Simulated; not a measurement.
TiPbO$_{3}$:
```xyz
5
Lattice="3.8427 0.0000 0.0000 0.0000 3.8427 0.0000 0.0000 0.0000 4.4855" Properties=species:S:1:pos:R:3 pbc="T T T"
Ti     1.9214     1.9214     2.6549
Pb     0.0000     0.0000     0.6297
O      0.0000     1.9214     2.1931
O      1.9214     0.0000     2.1931
O      1.9214     1.9214     4.3960
```

Relaxed with r²SCAN.

Question: Map the electron localisation function on the plane through (0.500, 0.500, 0.592) spanned by u = [0, 0, 1] and v = [1, 1, 0] in lattice vectors, from DFT-r²SCAN with PAW potentials.

Answer: x is the fraction of u, y of v (the angle between them is 90°; rows are the nearest grid lines); atoms in the plane: Ti at (0.00, 0.00), Pb at (0.55, 0.50), O at (0.39, 0.00).
```
|67863697337998400179976|
|78863698558998400168987|
|99842699889997300037889|
|43201478988742000000134|
|00000256654210000000000|
|00000112111000000000000|
|00000000011111100000000|
|00000001233443311000000|
|00000023455555431100000|
|00001355654212354210000|
|00001456641000145310000|
|00002556530000035421000|
|00002556530000035421000|
|00001456641000145310000|
|00001355654212354210000|
|00000023455555431100000|
|00000001233443311000000|
|00000000011111100000000|
|00000112111000000000000|
|00000256654210000000000|
|43201478988742000000134|
|99842699889997300037889|
|78863698558998400168987|
|67863697337998400179976|
```
Scale: ten equal steps from 0.006 (start of '0') to 0.843 (end of '9'), in the order '0123456789'; x runs from 0.000 to 1.00, y from 0.000 (bottom) to 1.00 (top).

The density is the valence pseudo-density with augmentation charge, so density and ELF within about 1 Å of a nucleus are not all-electron values.

Space group P4mm. Its axis ratio c/a = 1.17 departs by over 6 % from that of the usual cell of this phase: another minimum, or an error of the functional. The r²SCAN relaxation kept the symmetry of its start; phonons on a q-mesh show no instability. The run is not spin-polarised. Scalar-relativistic: spin–orbit coupling is off unless named, which matters more the heavier the elements.

Potentials: the earlier of the program's two PAW sets.
